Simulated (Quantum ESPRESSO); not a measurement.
Field gradients of CaClF from PBE PAW (JTH datasets; density from pw.x of a modified build of Quantum ESPRESSO, gradients reconstructed from it by a script), 25 Ha, k-mesh 6×6×4 through Γ:

```
CELL_PARAMETERS angstrom
      3.87647     0.00000     0.00000
      0.00000     3.87647     0.00000
      0.00000     0.00000     6.84262
ATOMIC_POSITIONS crystal
  Ca 0.00000 0.50000 0.80483
  Ca 0.50000 0.00000 0.19517
  Cl 0.50000 0.00000 0.64510
  Cl 0.00000 0.50000 0.35490
  F  0.50000 0.50000 0.00000
  F  0.00000 0.00000 0.00000
```
Geometry: a computed entry of the Materials Project; it was not checked against measured cells. It is CaClF in P4/nmm; whether this form has been observed was not checked. Stability against distortions was not tested.

Vzz is the sum of three terms, each taken along its main axis: the smooth valence density, the ions (nucleus and frozen core) with the augmentation charges of all other spheres, and the all-electron minus smooth density in the atom's own sphere. The split hangs on the datasets.  Cores are frozen. Against all-electron runs on small test molecules, this scheme's |Vzz| missed by −3 to −9 % on Cl, −6 to +4 % (−29 % in KF) on F. Ca had no test against all-electron runs.

| site | smooth valence density | ions and other spheres | own sphere | Vzz (a.u.) |
|---|---|---|---|---|
| Ca (atoms 1, 2) | 0.055 | -0.056 | ? | ? |
| Cl (atoms 3, 4) | -0.085 | 0.071 | ? | ? |
| F (atoms 5, 6) | 0.160 | -0.148 | ? | ? |

Question: Some entries are withheld; supply them.

Answer: 
- Ca (atoms 1, 2), own sphere: 0.067
- Ca (atoms 1, 2), Vzz (a.u.): 0.067
- Cl (atoms 3, 4), own sphere: -0.201
- Cl (atoms 3, 4), Vzz (a.u.): -0.215
- F (atoms 5, 6), own sphere: 0.063
- F (atoms 5, 6), Vzz (a.u.): 0.075
